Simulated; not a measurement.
With plane-wave PAW PBE, RuPtN$_{2}$ in the trigonal phase (R-3m; Ru on 3b, Pt on 3a, N on 6c) relaxes to a = 2.848 Å, c = 19.252 Å. Ru has 6 nearest neighbours from 2.06 Å (octahedral); Pt has 2 nearest neighbours from 1.97 Å (linear). Against the elements it lies at 0.44 eV/atom, with no fitted shifts.

Electronic character: metallic (no gap). The magnetic state found is non-magnetic (starting moments vanished).

The start of the workflow was typed in or built on a structure type; neither database checked (COD, Materials Project) lists it. Its standing as an ambient phase is unchecked. Symmetry was held in the PBE relaxation; its stability against distortions is not shown here. The workflow began spin-polarised and lost its moments. Its formation energy is positive at this level, so the cell may be metastable or incomplete. The references are the lowest solids computed at this level, not always the standard phases (solids in place of the gases). Spin–orbit coupling is left out wherever it is not named.

Potentials: the earlier of the program's two PAW sets.
